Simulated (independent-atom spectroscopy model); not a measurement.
X-ray reflectivity of C / NbN / Si

Model calculation of the specular X-ray reflectivity by Parratt recursion with Névot-Croce roughness and Henke factors; no beam divergence or background; θ is the grazing angle of incidence, not 2θ. Photon energy 8047.8 eV; layers from the top.

| layer | density (g/cm³) | thickness (nm) | roughness of its top (nm) |
| --- | --- | --- | --- |
| C | 1.89 | 31.9 | 0.51 |
| NbN | 7.81 | 43.1 | 0.49 |
| Si | 2.33 | substrate | 0.25 |

```csv
θ (°),log₁₀ R
0.06,0.00
0.07,0.00
0.08,0.00
0.09,0.00
0.1,0.00
0.11,0.00
0.12,0.00
0.13,0.00
0.14,0.00
0.15,0.00
0.16,0.00
0.17,0.00
0.18,0.00
0.19,0.00
0.2,-0.01
0.21,-0.01
0.22,-0.03
0.23,-0.07
0.24,-0.06
0.25,-0.04
0.26,-0.03
0.27,-0.03
0.28,-0.04
0.29,-0.06
0.3,-0.08
0.31,-0.09
0.32,-0.10
0.33,-0.09
0.34,-0.09
0.35,-0.10
0.36,-0.12
0.37,-0.16
0.38,-0.27
0.39,-0.51
0.4,-0.76
0.41,-0.73
0.42,-0.85
0.43,-1.15
0.44,-1.24
0.45,-0.97
0.46,-0.89
0.47,-1.03
0.48,-1.40
0.49,-1.86
0.5,-1.68
0.51,-1.50
0.52,-1.47
0.53,-1.53
0.54,-1.64
0.55,-1.90
0.56,-2.31
0.57,-2.15
0.58,-1.72
0.59,-1.53
0.6,-1.52
0.61,-1.69
0.62,-2.06
0.63,-2.78
0.64,-3.35
0.65,-2.71
```

The reflectivity stays below one half from 0.39° on. Away from its ends the grid shows 6 minima deeper than 0.02 in log₁₀ R, and log₁₀ R is -2.7 at 0.65°.
